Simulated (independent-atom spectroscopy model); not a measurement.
Simulated for a thin foil from relativistic binary-encounter-Bethe cross sections with tabulated yields, Coster-Kronig feeding and branching; no absorption or detector response. Only a fixed set of main lines is modelled (Kα, Kβ; from Sc Lℓ, Lη, Lα, Lβ1-4,6,15, Lγ1-3; from Gd Mα and Mβ, which are rough), and Siegbahn partners within 80 eV are merged at their weighted mean. Lines under 0.5 % are left out. Conditions: 100 keV beam, spectrum up to 40 keV.

Problem. Which composition gives this spectrum?

```tsv
energy (keV)	relative intensity
0.811	6.2
0.831	1.5
0.929	100.0
0.949	25.7
1.022	5.0
1.254	38.2
8.041	82.9
8.905	11.1
```

In this model the signal per atom, relative to the largest, is 1.00 for the peak at 0.929, 0.764 for the peak at 1.254.

A. MgCu₅
B. Mg₇Cu
C. Mg₂Cu
D. MgCu₂

Solution. D. Assignments: 0.811 Cu Lℓ, 0.831 Cu Lη, 0.929 Cu Lα1,2, 0.949 Cu Lβ1, 1.022 Cu Lβ3,4, 1.254 Mg Kα1,2, 8.041 Cu Kα1,2, 8.905 Cu Kβ1,3. Intensity over signal per atom gives Cu 100.0/1.00 ≈ 100, Mg 38.2/0.764 ≈ 50, in the ratio 2 : 1.
